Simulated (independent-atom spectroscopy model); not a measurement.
**Ion backscattering of Mn₃Fe**

Material: Mn₃Fe, density 6.848 g/cm³ (from a DFT-relaxed cell). Calculated for a thin film: kinematic factor at the mean atomic weight, Rutherford cross section in the laboratory frame with L'Ecuyer screening, area = atoms × cross section. Energy loss, isotope splitting and nuclear resonances are left out, resolution is ideal, and atoms about as light as the ion give no peak.

Input settings:

```yaml
task: "rbs"
elements: ["Mn", "Fe"]
counts: [3, 1]
density: 6.848   # g/cm^3
ion: "H"
ion_energy: 0.2   # MeV
scattering_angle: 160   # deg
```

Conditions: 0.2 MeV ¹H ions, scattering angle 160°.

```
energy (keV)  assignment  relative intensity  kinematic factor  cross section (b/sr)
       186.3          Mn               100.0            0.9313                  21.1
       186.5          Fe                36.0            0.9324                  22.8
```

Question: How do the shares of the listed intensity compare with the atomic fractions?

Answer: Mn: 73.5 % of the intensity, 75.0 % of the atoms; Fe: 26.5 % of the intensity, 25.0 % of the atoms. The Rutherford cross section grows roughly as Z².
